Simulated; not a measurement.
A scan (energy against volume; even scaling of the relaxed cell, symmetry kept) gave these values. These are PBE (plane waves to 420 eV, PAW, scalar-relativistic) values and carry that method's errors.

- Bulk modulus at fixed cell shape B₀ (third-order Birch-Murnaghan fit) = 23.3 GPa
- Pressure derivative B₀′ (fit) = 7.4
- Equilibrium volume of the fit = 35.13 Å³/atom

Task: Of these crystals, all scanned alike, which one is it?
A. Al₂Cu (Al2Cu type, space group I4/mcm)
B. SiS₂ (SiS2 type, space group Ibam)
C. Te (trigonal-Te type, space group P3_121)

Result: C, Te (trigonal-Te type, space group P3_121). The others have, for the bulk modulus at fixed cell shape: Al2Cu 100 GPa, SiS2 11.3 GPa

Al2Cu is run without spin polarisation. All were relaxed with their symmetry unable to fall. Spin-orbit coupling is left out. SiS2 is built of chains held together by dispersion, which PBE lacks: relaxation swelled its cell from 24.9 to 33.0 Å³/atom, so its modulus here is that of an overexpanded crystal. With the shape held, the modulus is that of even scaling; a crystal free to change shape is softer.

(A scan under strain: stresses follow from slopes of the energy per volume, elastic moduli from its curvatures.)
